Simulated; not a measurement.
GaNi₃C (anti-perovskite, Pm-3m) under volume change, PBEsol (plane waves, PAW), scaled uniformly.

```json
[
 {"V (Å³/atom)": "9.471", "E − E(relaxed) (meV/atom)": "…", "P (GPa)": "…"},
 {"V (Å³/atom)": "9.783", "E − E(relaxed) (meV/atom)": "29.1", "P (GPa)": "15.82"},
 {"V (Å³/atom)": "10.096", "E − E(relaxed) (meV/atom)": "6.9", "P (GPa)": "7.25"},
 {"V (Å³/atom)": "10.408", "E − E(relaxed) (meV/atom)": "0.0", "P (GPa)": "0.00"},
 {"V (Å³/atom)": "10.720", "E − E(relaxed) (meV/atom)": "6.1", "P (GPa)": "-6.13"},
 {"V (Å³/atom)": "11.032", "E − E(relaxed) (meV/atom)": "…", "P (GPa)": "…"},
 {"V (Å³/atom)": "11.345", "E − E(relaxed) (meV/atom)": "49.7", "P (GPa)": "-15.68"}
]
```

Problem. What belongs in the gaps?

Solution. 
- 9.471, E − E(relaxed) (meV/atom): 69.5
- 9.471, P (GPa): 25.96
- 11.032, E − E(relaxed) (meV/atom): 23.3
- 11.032, P (GPa): -11.31

Problem. What does a third-order Birch–Murnaghan fit give for V₀, B₀ and B′?

Solution. V₀ = 10.41 Å³/atom, B₀ = 222 GPa, B′ = 4.6.

A made-up cell: these elements were put on the sites of a structure type; the Crystallography Open Database copy checked does not list it. Its standing as an ambient phase is unchecked. Symmetry was held in the PBEsol relaxation; its stability against distortions is not shown here. The workflow began spin-polarised and lost its moments. Spin–orbit coupling is left out wherever it is not named.

Potentials: the earlier of the program's two PAW sets. The files were generated under PBE; for other functionals the program regenerates the frozen cores, and for LDA and PBEsol the local potential too.
